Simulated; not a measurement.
ZnS in space group P3m1 (No. 156; Pearson symbol hP16) under volume change, the unnamed program at the r²SCAN level (PAW), shape and atoms relaxed at each volume.

```csv
V (Å³/atom),E − E(relaxed) (meV/atom),P (GPa),gap on the k-mesh (eV)
17.814,45.9,9.07,3.18
18.401,(withheld),(withheld),(withheld)
18.988,4.5,2.55,2.88
19.575,0.0,0.00,2.74
20.163,4.1,-2.18,2.60
20.750,(withheld),(withheld),(withheld)
21.337,33.3,-5.61,2.35
```

### Question
Complete the blanks.

### Answer

- 20.750, E − E(relaxed) (meV/atom): 15.6
- 20.750, P (GPa): -4.03
- 20.750, gap on the k-mesh (eV): 2.47
- 18.401, E − E(relaxed) (meV/atom): 19.2
- 18.401, P (GPa): 5.55
- 18.401, gap on the k-mesh (eV): 3.03

### Question
What does a third-order Birch–Murnaghan fit give for V₀, B₀ and B′?

### Answer
V₀ = 19.57 Å³/atom, B₀ = 78.4 GPa, B′ = 4.3.

### Question
How does the gap respond to pressure near equilibrium?

### Answer
dE_g/d ln V ≈ -4.6 eV, so dE_g/dP = −(dE_g/d ln V)/B₀ ≈ 59 meV/GPa (for the gap sampled on this mesh).

The workflow started from a Materials Project entry (that database holds measured and hypothetical structures alike); the Crystallography Open Database files this formula in space group No. 156, but the cells were not matched. It is not the phase usual at ambient conditions (space group No. 186, 216). The r²SCAN relaxation kept the symmetry of its start; whether a distortion lowers the energy is not shown.

Potentials: the later of the program's two PAW sets.
